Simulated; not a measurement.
Monolayer Bi (flat square-type, P4/mmm in the vacuum cell, 1 atoms) under equal strain ε along x and y, atoms relaxed, r²SCAN+D4 in a plane-wave PAW code. Strained cells keep size and symmetry, so buckling is not allowed; words on stability below refer to the unstrained layer.

| ε (%) | tension xx (N/m) |
|---|---|
| -4 | -3.42 |
| -2 | -1.51 |
| 0 | 0.00 |
| 2 | 1.17 |
| 4 | ? |

Task: Fit the shown tensions and predict the withheld one.

Result: A parabola gives σ = 0.01 + 67.1ε + (-463)ε² N/m, whose slope estimates C11 + C12. At ε = 0.04 that is 1.95 N/m. The run itself gave 2.10 N/m.

The layer was typed in or built on a layer type; whether it exists free-standing was not checked. It is flat by the symmetry kept. The r²SCAN+D4 relaxation kept the symmetry of its start; whether a distortion lowers the energy is not shown. The pairwise dispersion correction was not fitted to metals. Spin–orbit coupling is left out wherever it is not named.

Potentials: the later of the program's two PAW sets.
